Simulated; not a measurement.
**InSb: reading a single point**

```
In Sb
1.0
     0.00000    3.19351    3.19351
     3.19351    0.00000    3.19351
     3.19351    3.19351    0.00000
In Sb
1 1
Cartesian
  0.0000 0.0000 0.0000
  1.5968 1.5968 1.5968
```

Method: r2SCAN, no spin polarisation; PAW, plane waves to 500 eV, 9×9×9 Γ-centred mesh, fermi-dirac occupations (width 0.1 eV), atoms fixed.

- Contacts: In–Sb at 2.77 Å: least valence density 0.38 e/Å³ and ELF 0.55 there. Both are smooth PAW fields, read partly inside the augmentation spheres.
- Stress: The pressure is 4.1 GPa (compression positive), so with the atoms held at these fractions the cell would first expand.
- Charges: Bader charges in e: In +0.52, Sb -0.52. In the mean In gives up most and Sb takes most.
- Electronic structure: The gap is 0.51 eV, direct at the points sampled.

Origin: a known structure type with other elements, at an estimated volume, so it need not be a known compound. Caveats: no spin-orbit coupling, which can shift this gap by tenths of an eV.

Cost: the run behind this (2 atoms in its input) took 22 s on one thread (processor not recorded). The program was a development build.
